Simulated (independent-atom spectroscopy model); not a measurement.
Angle-resolved photoemission from 17 nm Al₂O₃ on SiC

Calculated: angle-resolved photoelectron peak ratio of a uniform film on a substrate, with effective attenuation lengths from TPP-2M inelastic mean free paths (nominal band gaps) corrected for elastic scattering by the single-scattering albedo, Dirac-Hartree-Slater cross sections, magic-angle geometry in the dipole approximation. Angles are from the surface normal. Film Al₂O₃ (3.93 g/cm³) on SiC (3.21 g/cm³), photon energy 5414.7 eV, peaks Al 1s (film) and Si 1s (substrate).

Attenuation lengths: 6.96 nm for the film peak in the film, 6.51 nm for the substrate peak in the film and 5.94 nm in the substrate.

The ratio is R = R∞·[1 − exp(−d/(L_f cos θ))]/exp(−d/(L_s cos θ)), with L_f and L_s the first two lengths and R∞ = 0.8564 the ratio of the bulk signals, which holds the third.

```tsv
emission angle (°)	film/substrate ratio
0	10.6
10	11.1
20	12.8
30	16.4
40	24.8
45	33.3
50	48.6
55	80.0
```
